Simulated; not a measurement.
SiF4:
```
SiF4
1.0
   -2.68313     2.68313     2.68313
    2.68313    -2.68313     2.68313
    2.68313     2.68313    -2.68313
Si F
1 4
Direct
  0.00000   0.00000   0.00000
  0.00000   0.66404   0.00000
  0.33596   0.33596   0.33596
  0.66404   0.00000   0.00000
  0.00000   0.00000   0.66404
```

Relaxed with r²SCAN. Special points in fractions of this cell's reciprocal vectors: Γ (0.000, 0.000, 0.000); H (0.500, -0.500, 0.500); N (0.000, 0.000, 0.500); P (0.250, 0.250, 0.250).

### Question
List the band energies nearest the valence-band maximum at these points for plane-wave PAW r²SCAN.

### Answer
In eV from the valence-band maximum; about four levels below and three above (degenerate sets whole), none deeper than 8.9 eV; points with the same levels are listed once.

| k | below | above |
|---|---|---|
| Γ | -0.86 -0.86 -0.86 -0.64 -0.64 -0.64 | 8.90 15.28 15.28 15.28 |
| H | -1.57 -1.57 -1.57 0.00 0.00 0.00 | 13.29 13.29 13.29 |
| N | -0.93 -0.44 -0.27 -0.14 | 11.48 12.60 14.26 |
| P | -1.21 -1.21 -1.21 -0.29 -0.29 -0.29 | 12.07 13.51 13.51 13.51 |

Space group I-43m. The workflow started from a Materials Project entry (that database holds measured and hypothetical structures alike); the Crystallography Open Database files this formula in space group No. 217, but the cells were not matched. The r²SCAN relaxation kept the symmetry of its start; whether a distortion lowers the energy is not shown. The substance is a gas or liquid at ambient conditions. A crystal of weakly bound molecules computed without a dispersion correction: the cell and the soft elastic constants depend strongly on that.

Potentials: the later of the program's two PAW sets.
